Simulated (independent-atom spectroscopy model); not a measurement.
# Angle-resolved photoemission from 17 nm Sc on GaAs

Model calculation of the angle-resolved photoelectron peak ratio of a uniform film on a substrate, with effective attenuation lengths from TPP-2M inelastic mean free paths (nominal band gaps) corrected for elastic scattering by the single-scattering albedo, Dirac-Hartree-Slater cross sections, magic-angle geometry in the dipole approximation. Angles are from the surface normal. Film Sc (2.92 g/cm³) on GaAs (5.32 g/cm³), photon energy 5414.7 eV, peaks Sc 1s (film) and As 2p3/2 (substrate).

Attenuation lengths: 2.08 nm for the film peak in the film, 7.62 nm for the substrate peak in the film and 6.23 nm in the substrate.

The ratio is R = R∞·[1 − exp(−d/(L_f cos θ))]/exp(−d/(L_s cos θ)), with L_f and L_s the first two lengths and R∞ = 2.161 the ratio of the bulk signals, which holds the third.

```csv
emission angle (°),film/substrate ratio
0,20.1
10,20.8
20,23.2
30,28.4
40,39.7
45,50.6
50,69.4
55,105
```
